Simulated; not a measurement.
Polymorphs of TaN, each relaxed with r²SCAN in a plane-wave PAW code:

A: P-62m
a = b = 5.202 Å, c = 2.908 Å, α = β = 90.00°, γ = 120.00°

| atom | site | symmetry | x | y | z |
|---|---|---|---|---|---|
| Ta | 1a | -62m | 0.0000 | 0.0000 | 0.0000 |
| Ta | 2d | -6.. | 0.3333 | 0.6667 | 0.5000 |
| N | 3f | m2m | 0.0000 | 0.3924 | 0.0000 |

B: Pm-3m
a = b = c = 4.230 Å, α = β = γ = 90.00°

```csv
atom,site,symmetry,x,y,z
Ta,3c,4/mm.m,0.0000,0.5000,0.5000
N,3d,4/mm.m,0.0000,0.0000,0.5000
```

**Question.** Put the candidates in order of energy per atom at 0 K, lowest first, for r²SCAN.

**Answer.** A (+0 meV/atom), B (+525 meV/atom)

Typed or built starts, not in the databases checked: B. Not the usual ambient phase: B (a hypothetical NbO-type cell). All cells were relaxed under the symmetry of their starts (and spin orders); stability against distortions was not tested throughout. Rows with no word on spin ran without spin polarisation. Scalar-relativistic: spin–orbit coupling is off unless named, which matters more the heavier the elements.

Energies hold the estimated change up to a 700 eV cutoff; steps of a few meV lie near the error of the meshes.

Potentials: the earlier of the program's two PAW sets.
